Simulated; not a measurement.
InGaSbAs in space group Pmm2 (No. 25; In on 1a, As on 1b, Ga on 1d, Sb on 1c) under volume change, plane-wave PAW PBEsol, shape and atoms relaxed at each volume.

```csv
V (Å³/atom),E − E(relaxed) (meV/atom),P (GPa)
25.806,(withheld),(withheld)
26.657,18.9,3.78
27.507,(withheld),(withheld)
28.358,0.0,0.00
29.209,4.0,-1.45
30.060,15.0,-2.68
30.910,32.0,-3.70
```

Q: Some entries are withheld; supply them.

A: 
- 27.507, E − E(relaxed) (meV/atom): 4.5
- 27.507, P (GPa): 1.73
- 25.806, E − E(relaxed) (meV/atom): 45.3
- 25.806, P (GPa): 6.22

Q: What does a third-order Birch–Murnaghan fit give for V₀, B₀ and B′?

A: V₀ = 28.36 Å³/atom, B₀ = 52.7 GPa, B′ = 4.7.

The start of the workflow was typed in or built on a structure type; neither database checked (COD, Materials Project) lists it. Its standing as an ambient phase is unchecked. The PBEsol relaxation kept the symmetry of its start; its stability against distortions is not shown here. Scalar-relativistic: spin–orbit coupling is off unless named, which matters more the heavier the elements.

Potentials: the earlier of the program's two PAW sets. The files were generated under PBE; for other functionals the program regenerates the frozen cores, and for LDA and PBEsol the local potential too.
